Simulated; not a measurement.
### Question
Each is relaxed and computed with DFT-r²SCAN with PAW potentials. Which is the only one with a gap?
A) CeFeSi, P4/nmm (Ce on 2c, Fe on 2a, Si on 2c)
B) Rb3FeF6, Fm-3m (Rb on 8c, Rb on 4b, Fe on 4a, F on 24e)
C) FeP, Pnma (Fe on 4c, P on 4c)
D) EuFe2P2, I4/mmm (Eu on 2a, Fe on 4d, P on 4e)

### Answer
B, Rb3FeF6, Fm-3m (Rb on 8c, Rb on 4b, Fe on 4a, F on 24e). Rb3FeF6: gap 2.76 eV (indirect); CeFeSi: metal; FeP: metal; EuFe2P2: metal. Caveat: open 4f shells can settle in a state that is not the lowest. Spin orders computed, not proven ground states: Rb3FeF6, Fm-3m (Rb on 8c, Rb on 4b, Fe on 4a, F on 24e) ferromagnetic; CeFeSi, P4/nmm (Ce on 2c, Fe on 2a, Si on 2c) ferrimagnetic; FeP, Pnma (Fe on 4c, P on 4c) antiferromagnetic; EuFe2P2, I4/mmm (Eu on 2a, Fe on 4d, P on 4e) ferromagnetic. Standing as an ambient phase not checked: Rb3FeF6, Fm-3m (Rb on 8c, Rb on 4b, Fe on 4a, F on 24e); CeFeSi, P4/nmm (Ce on 2c, Fe on 2a, Si on 2c); FeP, Pnma (Fe on 4c, P on 4c); EuFe2P2, I4/mmm (Eu on 2a, Fe on 4d, P on 4e). All cells were relaxed under the symmetry of their starts (and spin orders); stability against distortions was not tested throughout. No Hubbard U is applied. Spin–orbit coupling is left out wherever it is not named.

Potentials: the later of the program's two PAW sets.
